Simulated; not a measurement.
**Gradients in GePt at several cell volumes**

Reference cell: a structure deposited in the COD whose atoms were relaxed with PBE, the cell held.

```
Ge Pt
1.0
     5.73200    0.00000    0.00000
     0.00000    3.70100    0.00000
     0.00000    0.00000    6.08800
Ge Pt
4 4
Direct
  0.81677 0.75000 0.58789
  0.18323 0.25000 0.41211
  0.68323 0.25000 0.08789
  0.31677 0.75000 0.91211
  0.99807 0.75000 0.19023
  0.00193 0.25000 0.80977
  0.50193 0.25000 0.69023
  0.49807 0.75000 0.30977
```

Atoms are numbered from 1 in the order listed; like atoms form one site, named after its first atom.

Level of theory: DFT, PBE, plane waves and PAW, scalar-relativistic, 420 eV cutoff, Γ-centred 8×13×8 k-points, Fermi–Dirac smearing 0.05 eV.

The cell is scaled uniformly, and the ions relax again at each size.

V_zz in 10²¹ V/m²:

```csv
V/V₀,Ge V_zz (η),Pt V_zz (η)
0.94,6.22 (0.97),4.04 (0.86)
0.98,6.58 (0.98),4.31 (0.47)
1.00,-6.65 (1.00),4.45 (0.28)
1.02,-6.71 (0.98),4.58 (0.10)
1.06,-7.20 (0.98),4.80 (0.15)
```

Question: One more run gives Ge -6.99 (0.99), Pt 4.70 (0.05). At which V/V₀ was it made?

Answer: V/V₀ = 1.04. Pt changes steadily, and interpolating it between the rows gives 1.041. Logarithmic slopes d ln|V_zz|/d ln V over the series, for the sites that change steadily: Pt 1.4. Point charges on a uniformly scaled lattice would give −1; atoms that shift within the cell as it changes, and charge that moves in the bonds, make the difference.

At this cell the PBE pressure is 7 GPa, so with PBE the cell would grow if it were relaxed. With no gap above 0.1 eV, as in a metal, the gradients can converge slowly in k. Spin–orbit coupling is left out, which by the program's warning shifts gradients at and beside heavy atoms such as Pt by some per cent, and by up to a factor of two. On some sites the largest principal value moves to another axis along the series, and the sign of V_zz can flip with it.

Cost: 7 timed runs behind this (inputs of 8 atoms) needed 2.1 to 3.1 min of wall time each (median 2.9 min), on one thread of Intel Xeon 6975P-C (Granite Rapids). Launch command: `dft run input.yaml --threads 1 --pin off --max-ram 3072MiB --backend cpu --events-out ev --progress --plain --runs-dir out`. The hosts were shared, so the times are rough. The program was a development build.
